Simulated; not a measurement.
Relaxed-ion elastic tensor of ZrAl3 (Cu3Au type, Pm-3m) in GPa (Voigt order), the unnamed program at the PBE level (PAW); density 4.14 g/cm³, 17.28 Å³ per atom.

|  | 1 | 2 | 3 | 4 | 5 | 6 |
|---|---|---|---|---|---|---|
| 1 | 180 | 64.6 | 64.6 | 0.0 | 0.0 | 0.0 |
| 2 | 64.6 | 180 | 64.6 | 0.0 | 0.0 | 0.0 |
| 3 | 64.6 | 64.6 | 180 | 0.0 | 0.0 | 0.0 |
| 4 | 0.0 | 0.0 | 0.0 | 72.9 | 0.0 | 0.0 |
| 5 | 0.0 | 0.0 | 0.0 | 0.0 | 72.9 | 0.0 |
| 6 | 0.0 | 0.0 | 0.0 | 0.0 | 0.0 | 72.9 |

Is the crystal mechanically stable?

Yes: the smallest eigenvalue of C is 72.9 GPa.

Work out the Voigt, Reuss and Hill averages.

K_V = 103, K_R = 103, K_H = 103; G_V = 66.9, G_R = 66.0, G_H = 66.4 GPa.

Give Young's modulus, Poisson's ratio, Pugh's ratio and the universal anisotropy index.

E = 9KG/(3K + G) = 164 GPa; ν = 0.23; K/G = 1.55 (brittle by the Pugh limit of 1.75); A_U = 5G_V/G_R + K_V/K_R − 6 = 0.06.

Estimate the sound speeds and the Debye temperature.

v_l = √((K + 4G/3)/ρ) = 6810 m/s, v_t = √(G/ρ) = 4010 m/s, mean 4440 m/s; Θ = (h/k)(3n/4πV)^(1/3) v_m = 512 K.

Give the Zener ratio and Young's modulus along [100], [110] and [111].

A = 2C44/(C11 − C12) = 1.26; 1/E = S11 − 2(S11 − S12 − S44/2)Γ with Γ = 0, 1/4, 1/3 gives 146, 168, 177 GPa.

Solve the Christoffel equation for the three sound speeds along [100], [110], [111].

Eigenvalues of C_ijkl n_j n_l equal ρv². In km/s, slowest first: [100] 4.20, 4.20, 6.60; [110] 3.74, 4.20, 6.87; [111] 3.90, 3.90, 6.96.

The workflow started from a Materials Project entry (that database holds measured and hypothetical structures alike); the Crystallography Open Database copy checked does not list it. COD files the formula under space group No. 139, so this cell is another polymorph or a model. With Zr and Al taken as one species the cell has the higher symmetry Fm-3m, so it may be an ordered model of a mixed-site phase. Its standing as an ambient phase is unchecked. The cell was relaxed with PBE under the symmetry of its start; phonons on a q-mesh show no instability. No spin polarisation was allowed. As this level gives no gap, shear constants depend on the k-mesh and smearing (Fermi–Dirac, 0.1 eV here).

Potentials: the later of the program's two PAW sets.
